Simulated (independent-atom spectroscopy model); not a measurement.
Model calculation of the angle-resolved photoelectron peak ratio of a uniform film on a substrate, with effective attenuation lengths from TPP-2M inelastic mean free paths (nominal band gaps) corrected for elastic scattering by the single-scattering albedo, Dirac-Hartree-Slater cross sections, magic-angle geometry in the dipole approximation. Angles are from the surface normal. Film TiO₂ (3.89 g/cm³) on GaN (6.15 g/cm³), photon energy 5414.7 eV, peaks Ti 1s (film) and Ga 2s (substrate).

Attenuation lengths: 0.953 nm for the film peak in the film, 6.34 nm for the substrate peak in the film and 5.36 nm in the substrate.

Problem. The model is R = R∞·[1 − exp(−d/(L_f cos θ))]/exp(−d/(L_s cos θ)), with L_f and L_s the lengths of the film and substrate peaks in the film, and R∞ = 0.6381 the ratio of the two bulk signals. How thick is the film?

| emission angle (°) | film/substrate ratio |
| --- | --- |
| 0 | 1.40 |
| 10 | 1.41 |
| 20 | 1.47 |
| 30 | 1.58 |
| 40 | 1.78 |
| 45 | 1.95 |
| 50 | 2.18 |
| 55 | 2.52 |

Solution. d = 5.0 nm. At normal emission 1 − exp(−d/L_f) = 0.995 and exp(−d/L_s) = 0.455, which gives R ≈ 1.40.
